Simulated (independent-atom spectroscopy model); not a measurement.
**Angle-resolved photoemission from 4.8 nm CaF₂ on GaAs**

Calculated: angle-resolved photoelectron peak ratio of a uniform film on a substrate, with effective attenuation lengths from TPP-2M inelastic mean free paths (nominal band gaps) corrected for elastic scattering by the single-scattering albedo, Dirac-Hartree-Slater cross sections, magic-angle geometry in the dipole approximation. Angles are from the surface normal. Film CaF₂ (2.87 g/cm³) on GaAs (5.32 g/cm³), photon energy 9251.7 eV, peaks Ca 1s (film) and As 2s (substrate).

Attenuation lengths: 11.2 nm for the film peak in the film, 15.8 nm for the substrate peak in the film and 11.0 nm in the substrate.

The ratio is R = R∞·[1 − exp(−d/(L_f cos θ))]/exp(−d/(L_s cos θ)), with L_f and L_s the first two lengths and R∞ = 2.695 the ratio of the bulk signals, which holds the third.

| emission angle (°) | film/substrate ratio |
| --- | --- |
| 0 | 1.28 |
| 10 | 1.30 |
| 20 | 1.37 |
| 30 | 1.50 |
| 40 | 1.72 |
| 45 | 1.89 |
| 50 | 2.11 |
| 55 | 2.42 |
